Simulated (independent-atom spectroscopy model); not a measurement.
Simulated ion backscattering from a thin film (Rutherford cross sections with L'Ecuyer screening, mean atomic weights, no energy loss or resonances); ideal resolution, and atoms about as light as the ion give no peak. Conditions: 2 MeV ⁷Li ions, scattering angle 170°.

Question: Which composition gives this spectrum?

```
energy (keV)  relative intensity
          92               0.083
         309                 3.7
        1641               100.0
        1719                52.2
```

In this model the signal per atom, relative to the largest, is 0.00159 for the peak at 92, 0.00786 for the peak at 309, 0.638 for the peak at 1641, 1.00 for the peak at 1719.

A. Pr₂B₂W₂O₇
B. Pr₂BWO₇
C. Pr₃BWO₉
D. Pr₃B₂W₂O₉

Answer: C. Assignments: 92 B, 309 O, 1641 Pr, 1719 W. Intensity over signal per atom gives B 0.083/0.00159 ≈ 52, O 3.7/0.00786 ≈ 470, Pr 100.0/0.638 ≈ 160, W 52.2/1.00 ≈ 52, in the ratio 1 : 9 : 3 : 1.
